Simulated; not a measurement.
ZrTa:
```yaml
crystal:
  lattice:
    - [3.39663, 0.00000, 0.00000]
    - [0.00000, 3.39663, 0.00000]
    - [0.00000, 0.00000, 3.39663]
  atoms:
    - { symbol: Ta, position: [0.00000, 0.00000, 0.00000] }
    - { symbol: Zr, position: [0.50000, 0.50000, 0.50000] }
```

Relaxed with PBEsol. Special points in fractions of this cell's reciprocal vectors: Γ (0.000, 0.000, 0.000); X (0.000, 0.500, 0.000); M (0.500, 0.500, 0.000); R (0.500, 0.500, 0.500).

### Question
List the band energies nearest the Fermi level at these points for PBEsol with spin–orbit coupling (plane waves, PAW).

### Answer
In eV from the Fermi level; about four levels below and three above (degenerate sets whole), none deeper than 8.9 eV; points with the same levels are listed once.

```json
[
 {"k": "Γ", "below": "-3.34 -3.34 -3.34 -3.34", "above": "0.84 0.84 0.84 0.84"},
 {"k": "X", "below": "-1.04 -1.04 -0.29 -0.29", "above": "0.99 0.99 1.29 1.29"},
 {"k": "M", "below": "-1.23 -1.23 -1.13 -1.13", "above": "1.52 1.52 2.10 2.10"},
 {"k": "R", "below": "-0.66 -0.66 -0.66 -0.66", "above": "4.45 4.45 4.45 4.45"}
]
```

Space group Pm-3m (CsCl type). The start of the workflow was typed in or built on a structure type; neither database checked (COD, Materials Project) lists it. Its standing as an ambient phase is unchecked. Symmetry was held in the PBEsol relaxation; of distortions, only those at the zone centre were tested. The run is not spin-polarised. Its formation energy is positive at this level, so the cell may be metastable or incomplete.

Potentials: the earlier of the program's two PAW sets. The files were generated under PBE; for other functionals the program regenerates the frozen cores, and for LDA and PBEsol the local potential too.
